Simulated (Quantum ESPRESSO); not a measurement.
Field gradients of HfPbO3 from the PAW reconstruction of the field gradient on a scalar-relativistic PBE ground state (a modified build of Quantum ESPRESSO, JTH datasets). The input of pw.x:

```
&CONTROL
  calculation = 'scf'
  prefix = 'x'
  pseudo_dir = './pseudo'
  outdir = './out'
  tprnfor = .true.
/
&SYSTEM
  ibrav = 0
  nat = 5
  ntyp = 3
  ecutwfc = 45
  ecutrho = 180
  occupations = 'fixed'
  nbnd = 26
/
&ELECTRONS
  conv_thr = 1e-11
/
ATOMIC_SPECIES
Hf 178.490 Hf.GGA_PBE-JTH.UPF
Pb 207.200 Pb.GGA_PBE-JTH.UPF
O 15.999 O.GGA_PBE-JTH.UPF
CELL_PARAMETERS angstrom
    4.134702600000     0.000000000000     0.000000000000
    0.000000000000     4.134702600000     0.000000000000
    0.000000000000     0.000000000000     4.197034800000
ATOMIC_POSITIONS crystal
Hf     0.500000000000     0.500000000000     0.500000000000
Pb     0.000000000000     0.000000000000     0.000000000000
O      0.000000000000     0.500000000000     0.500000000000
O      0.500000000000     0.000000000000     0.500000000000
O      0.500000000000     0.500000000000     0.000000000000
K_POINTS automatic
6 6 6 0 0 0
```
The cell was made here from a computed Materials Project entry: strained by +1 % along the cube axis and by -0.5 % across it, atoms relaxed (PBE without dispersion, pw.x of Quantum ESPRESSO, symmetry kept). The parent is HfPbO3 in Pm-3m; whether this form has been observed was not checked. Stability against distortions was not tested. The run has no spin polarisation.

Vzz is the sum of three terms, each taken along its main axis: the smooth valence density, the ions (nucleus and frozen core) with the augmentation charges of all other spheres, and the all-electron minus smooth density in the atom's own sphere. The split hangs on the datasets.  Cores are frozen. Against all-electron runs on small test molecules, this scheme's |Vzz| missed by −2 to +6 % on O. Hf, Pb had no test against all-electron runs. Spin–orbit coupling is left out, a limit on Hf, Pb.

| site | smooth valence density | ions and other spheres | own sphere | Vzz (a.u.) |
|---|---|---|---|---|
| Hf (atom 1) | 0.020 | -0.019 | (withheld) | (withheld) |
| Pb (atom 2) | -0.001 | 0.002 | (withheld) | (withheld) |
| O1 (atoms 3, 4) | -0.482 | 0.435 | (withheld) | (withheld) |
| O2 (atom 5) | -0.450 | 0.413 | (withheld) | (withheld) |

### Question
Fill in the missing entries.

### Answer

- Hf (atom 1), own sphere: 0.757
- Hf (atom 1), Vzz (a.u.): 0.758
- Pb (atom 2), own sphere: 0.092
- Pb (atom 2), Vzz (a.u.): 0.092
- O1 (atoms 3, 4), own sphere: -0.213
- O1 (atoms 3, 4), Vzz (a.u.): -0.259
- O2 (atom 5), own sphere: -0.166
- O2 (atom 5), Vzz (a.u.): -0.204
